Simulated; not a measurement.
NaCl (rock salt, Fm-3m), plane-wave PAW PBEsol, all energies at zero smearing, with the estimated change up to a 700 eV cutoff added, with one set of potentials and settings (totals compare only within such a set). Cell of 2 atoms (1 Na, 1 Cl): -2540.288 eV.

```tsv
element	reference phase	E (eV/atom)
Na	P6_3/mmc, 2 atoms in the cell	-1475.8698
Cl	Cmce, 4 atoms in the cell	-1060.8120
```

Formation energy per atom, worked out: (-2540.288 − 1×(-1475.8698) − 1×(-1060.8120))/2 = -1.803 eV/atom (-174 kJ per mol of atoms), at 0 K, without zero-point energy or fitted corrections.

The cell was relaxed with PBEsol under the symmetry of its start; phonons on a q-mesh show no instability. The references are the lowest solids computed at this level, not always the standard phases (solids in place of the gases).

Potentials: the earlier of the program's two PAW sets. The files were generated under PBE; for other functionals the program regenerates the frozen cores, and for LDA and PBEsol the local potential too.
